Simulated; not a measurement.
TePb:
```
CELL_PARAMETERS angstrom
      7.96421     0.00000     0.00000
      0.00000     4.57196     0.00000
      0.00000     0.00000     7.91295
ATOMIC_POSITIONS crystal
  Te 0.24995 0.75000 0.08354
  Te 0.75005 0.25000 0.91646
  Te 0.25005 0.25000 0.58354
  Te 0.74995 0.75000 0.41646
  Pb 0.00001 0.75000 0.75001
  Pb 0.99999 0.25000 0.24999
  Pb 0.49999 0.25000 0.25001
  Pb 0.50001 0.75000 0.74999
```

This is the PBE-relaxed structure.

Problem. All from plane-wave PAW PBE, unless another level is named. Give the formation energy from the elements (no fitted shifts).

Solution. -0.37 eV/atom.

Problem. And the valence-band maximum?

Solution. on the Y–Γ line, 33 % of the way from Y.

Problem. Predict the weight of the conduction-edge state by species (Voronoi cells).

Solution. Pb 69 %, Te 31 %.

Space group P6_3/mmc (NiAs type). The first step of the workflow began from a Materials Project structure, measured or hypothetical; the Crystallography Open Database copy checked does not list it. It is not the phase usual at ambient conditions (space group No. 225). The PBE relaxation kept the symmetry of its start; its stability against distortions is not shown here. Point labels and valley counts follow the cell and symmetry of the run, lower than the named group. The references are the lowest solids computed at this level, not always the standard phases. Spin–orbit coupling is left out wherever it is not named.

Potentials: the later of the program's two PAW sets.
